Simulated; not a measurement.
SrHfO$_{3}$:
```xyz
10
Lattice="-2.8571 2.8571 4.1356 2.8571 -2.8571 4.1356 2.8571 2.8571 -4.1356" Properties=species:S:1:pos:R:3 pbc="T T T"
Sr     2.8571     0.0000     2.0678
Sr     0.0000     2.8571     2.0678
Hf     0.0000     0.0000     4.1356
Hf     0.0000     0.0000     0.0000
O      1.1004     3.9576     0.0000
O      1.7567    -1.1004     4.1356
O      1.7567     1.1004     0.0000
O      1.1004     1.7567     4.1356
O      0.0000     0.0000     6.2034
O      0.0000     0.0000     2.0678
```

Relaxed with PBEsol. Special points in fractions of this cell's reciprocal vectors: Γ (0.000, 0.000, 0.000); X (0.000, 0.000, 0.500); P (0.250, 0.250, 0.250); N (0.000, 0.500, 0.000); M (0.500, 0.500, -0.500); S (0.369, 0.631, -0.369); S0 (-0.369, 0.369, 0.369); R (-0.239, 0.239, 0.500); G (0.500, 0.500, -0.239).

Task: List the band energies nearest the valence-band maximum at these points for PBEsol (plane waves, PAW).

Result: In eV from the valence-band maximum; about four levels below and three above (degenerate sets whole), none deeper than 8.9 eV; points with the same levels are listed once.

| k | below | above |
|---|---|---|
| Γ | -0.12 -0.12 -0.08 0.00 0.00 | 4.09 4.09 4.49 |
| X | -0.69 -0.31 -0.24 -0.03 | 4.45 6.08 6.15 |
| P | -0.53 -0.53 -0.43 -0.43 | 5.57 5.57 6.23 6.23 |
| N | -0.52 -0.52 -0.24 -0.24 | 5.78 5.78 5.91 5.91 |
| M | -0.81 -0.20 -0.06 -0.06 | 4.87 5.96 5.96 |
| S | -0.78 -0.69 -0.31 -0.12 | 5.41 5.78 5.80 |
| R | -0.60 -0.47 -0.35 -0.35 | 5.32 5.80 5.95 |

Space group I4/mcm. The workflow started from a Materials Project entry (that database holds measured and hypothetical structures alike); the Crystallography Open Database copy checked does not list it. COD files the formula under space group No. 62, 63, 221. Its standing as an ambient phase is unchecked. The cell was relaxed with PBEsol under the symmetry of its start; whether a distortion lowers the energy is not shown. No spin polarisation was allowed. Spin–orbit coupling is left out wherever it is not named.

Potentials: the later of the program's two PAW sets.
